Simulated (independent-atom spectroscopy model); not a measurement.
X-ray reflectivity of Co / InP

Calculated: specular X-ray reflectivity by Parratt recursion with Névot-Croce roughness and Henke factors; no beam divergence or background; θ is the grazing angle of incidence, not 2θ. Photon energy 8047.8 eV; layers from the top.

```
layer  density (g/cm³)  thickness (nm)  roughness of its top (nm)
   Co             8.78            32.1                       0.34
  InP             4.81       substrate                       0.32
```

| θ (°) | log₁₀ R |
| --- | --- |
| 0.08 | -0.03 |
| 0.11 | -0.04 |
| 0.14 | -0.05 |
| 0.17 | -0.06 |
| 0.2 | -0.07 |
| 0.23 | -0.09 |
| 0.26 | -0.11 |
| 0.29 | -0.14 |
| 0.32 | -0.17 |
| 0.35 | -0.23 |
| 0.38 | -0.35 |
| 0.41 | -0.62 |
| 0.44 | -0.83 |
| 0.47 | -1.14 |
| 0.5 | -1.26 |
| 0.53 | -1.34 |
| 0.56 | -1.66 |
| 0.59 | -1.73 |
| 0.62 | -1.68 |
| 0.65 | -1.91 |
| 0.68 | -2.20 |
| 0.71 | -2.06 |
| 0.74 | -2.05 |
| 0.77 | -2.33 |
| 0.8 | -2.57 |
| 0.83 | -2.37 |
| 0.86 | -2.35 |
| 0.89 | -2.63 |
| 0.92 | -2.90 |
| 0.95 | -2.67 |
| 0.98 | -2.60 |
| 1.01 | -2.84 |
| 1.04 | -3.19 |
| 1.07 | -2.99 |
| 1.1 | -2.83 |
| 1.13 | -2.99 |
| 1.16 | -3.39 |
| 1.19 | -3.32 |
| 1.22 | -3.08 |
| 1.25 | -3.13 |

The reflectivity stays below one half from 0.38° on. Away from its ends the grid shows 6 minima deeper than 0.02 in log₁₀ R, and log₁₀ R is -3.1 at 1.25°.
